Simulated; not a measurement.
A generator proposed this cell of YS.

```xyz
2
Lattice="3.3863 0.0000 0.0000 0.0000 3.3863 0.0000 0.0000 0.0000 4.3532" Properties=species:S:1:pos:R:3 pbc="T T T"
Y     1.6932    1.6932    2.0021
S     0.0000    0.0000    0.1745
```

Theory: DFT PBE, scalar-relativistic, plane waves, PAW. Cutoff 420 eV; k points 6×6×4 on the computed 2-atom cell (Γ-centred); Gaussian smearing, width 0.10 eV; no spin polarisation.

Energies over the elements count from the elements' standard structures at the same level, with no fitted energy shifts.

Question: Estimate its pressure, forces and energy as it stands.

Answer: The pressure is -8.0 GPa (the mean over three directions, positive in compression), the largest force is 0.49 eV/Å, and the energy is −1.14 eV/atom against the elements. The shortest distance is 3.01 Å.

Question: How much does it gain on relaxing, and where does it end?

Answer: Relaxing gains about 0.52 eV/atom (the start's value is from the coarse mesh, so the gain is rough) in 15 ionic steps and ends at −1.66 eV/atom on the finer mesh. The symmetry goes from P4mm (No. 99) to Pm-3m (No. 221). The end has the caesium chloride type. The volume per atom shrinks by 20.7 %, from 25.0 to 19.8 Å³. The shortest distance goes from 3.01 Å (Y–S) to 2.95 Å (Y–S). Conventional cell: a = 3.408 Å. Around Y lie 8 S at 2.95 Å and 6 Y at 3.41 Å; around S lie 8 Y at 2.95 Å and 6 S at 3.41 Å.

The last run used a 16×16×16 mesh for its 2-atom cell and Gaussian smearing of 0.10 eV. An odd number of electrons in the primitive cell allows no gap without spin; a larger cell or a magnetic state could open one. The cell is a metal run without spin; a magnetic state may lie lower. The reference form of S is held partly by dispersion forces, which this level lacks. The relaxation can't lower the symmetry of the start. A later test with randomly moved atoms came back to the same energy, though modes that don't fit the test's cell weren't probed. Another cell of YS relaxed alike, in Fm-3m, lies 0.37 eV/atom lower, so this cell isn't the stable form at this level.

Wall-clock times with 2 atoms in the input, where recorded: PBE single point, 2 s; PBE cell relaxation (4 runs), 2.9 to 22 s each. They ran on one thread of Intel Xeon at 2.7 GHz. Launch command: `dft run input.yaml --threads 1 --pin off --max-ram 2560MiB --backend cpu --events-out ev --progress --plain --runs-dir out`. The times give a sense of scale, and aren't a controlled comparison. The hosts were shared with other jobs. The program was a development build.
